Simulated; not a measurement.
Formation energy of Ac3Cu (antiAuCu3 structure)

Computed with an electronic-structure code (plane waves, PAW, 600 eV cutoff): PBEsol, scalar-relativistic, no spin polarisation, Γ-centred 6×6×6 mesh, 0.05 eV Gaussian smearing. The datasets are the program's generated set soft_2.

This is a trial structure made by placing the elements on a prototype's sites, so it needn't be the stable form.

The structure is cubic, space group Pm-3m (No. 221). The conventional cell has a = 5.128 Å, b = 5.128 Å, c = 5.128 Å, α = 90.00°, β = 90.00°, γ = 90.00°. Ac (site symmetry 4/mmm) has 8 Ac at 3.63 Å and 4 Cu at 3.63 Å as nearest neighbours. Cu (site symmetry m-3m) has 12 Ac at 3.63 Å as nearest neighbours. (Neighbours are counted to 15 % beyond the shortest distance.)

The elements were computed in their standard states with the same datasets, cutoff and functional (metals past bismuth relaxed, though not below 94.5 % of their measured volumes, the rest of the way estimated from pressure and bulk modulus). Total energies depend on the potentials used, so only differences within one code and one set of settings carry meaning.

Energy of the relaxed cell (4 atoms, smearing extrapolated to zero): -54162.798 eV. Elements, in eV/atom: Ac -15858.377, Cu -6588.777.

**Question.** What is the formation energy?

**Answer.** [-54162.798 − (3 × -15858.377 + 1 × -6588.777)] / 4 = 0.28 eV/atom, or 27 kJ per mole of atoms.

The value is for 0 K, without zero-point energy. A positive value means that this structure is unstable even against the elements at this level.

These numbers lack spin–orbit coupling.

Cost: 5 of the runs behind this (PBEsol single point; inputs of 4 atoms) took 10 to 32 s of wall time each (median 11 s), on 4 threads (processor not recorded). The program was a development build.
